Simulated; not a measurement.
According to r²SCAN (plane waves, PAW), CsICl₂ in the trigonal phase (R-3m; Cs on 3a, I on 3b, Cl on 6c) relaxes to a = 6.350 Å, c = 12.462 Å. I has 2 nearest neighbours from 2.56 Å (linear). Against the elements it lies at -1.26 eV/atom, with no fitted shifts.

It is gapped at this level: 2.54 eV (indirect). The valence maximum lies at F and the conduction minimum on the Γ–T line, 43 % of the way from Γ (2 equivalent valleys). HSE06 on the same cell gives 3.34 eV. Gap from r²SCAN with spin–orbit coupling: 2.44 eV. Electrons at the band edge weigh 0.48, 2.8, 2.8 mₑ (principal values). The hole mass is 0.84, 1.6, 5.1 mₑ (principal values).

The bulk modulus is 122 kbar. Bader charges are Cs +0.88, I +0.29, Cl -0.59 e.

The first step of the workflow began from a Materials Project structure, measured or hypothetical; the Crystallography Open Database files this formula in space group No. 166, but the cells were not matched. Its standing as an ambient phase is unchecked. The r²SCAN relaxation kept the symmetry of its start; whether a distortion lowers the energy is not shown. The references are the lowest solids computed at this level, not always the standard phases (solids in place of the gases). Spin–orbit coupling is left out wherever it is not named.

Potentials: the later of the program's two PAW sets.
